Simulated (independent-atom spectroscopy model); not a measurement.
## Angle-resolved photoemission from 0.71 nm Zr on Si

Simulated: angle-resolved photoelectron peak ratio of a uniform film on a substrate, with effective attenuation lengths from TPP-2M inelastic mean free paths (nominal band gaps) corrected for elastic scattering by the single-scattering albedo, Dirac-Hartree-Slater cross sections, magic-angle geometry in the dipole approximation. Angles are from the surface normal. Film Zr (6.14 g/cm³) on Si (2.33 g/cm³), photon energy 1253.6 eV, peaks Zr 3p3/2 (film) and Si 2s (substrate).

Attenuation lengths: 1.66 nm for the film peak in the film, 1.93 nm for the substrate peak in the film and 2.33 nm in the substrate.

The ratio is R = R∞·[1 − exp(−d/(L_f cos θ))]/exp(−d/(L_s cos θ)), with L_f and L_s the first two lengths and R∞ = 2.973 the ratio of the bulk signals, which holds the third.

| emission angle (°) | film/substrate ratio |
| --- | --- |
| 0 | 1.49 |
| 10 | 1.52 |
| 20 | 1.61 |
| 30 | 1.77 |
| 40 | 2.06 |
| 45 | 2.27 |
| 50 | 2.56 |
| 55 | 2.97 |
